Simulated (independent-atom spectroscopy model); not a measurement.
## Ion backscattering of LiNbO₃

Material: LiNbO₃, density 4.65 g/cm³ (nominal value). Calculated for a thin film: kinematic factor at the mean atomic weight, Rutherford cross section in the laboratory frame with L'Ecuyer screening, area = atoms × cross section. Energy loss, isotope splitting and nuclear resonances are left out, resolution is ideal, and atoms about as light as the ion give no peak.

Conditions: 1 MeV ⁴He ions, scattering angle 170°.

```
energy (keV)  assignment  relative intensity  kinematic factor  cross section (b/sr)
          73          Li                0.25            0.0733                0.0213
         362           O                10.2            0.3625                 0.296
         843          Nb               100.0            0.8427                  8.69
```

**Question.** How do the shares of the listed intensity compare with the atomic fractions?

**Answer.** Nb: 90.5 % of the intensity, 20.0 % of the atoms; O: 9.3 % of the intensity, 60.0 % of the atoms; Li: 0.2 % of the intensity, 20.0 % of the atoms. The Rutherford cross section grows roughly as Z².
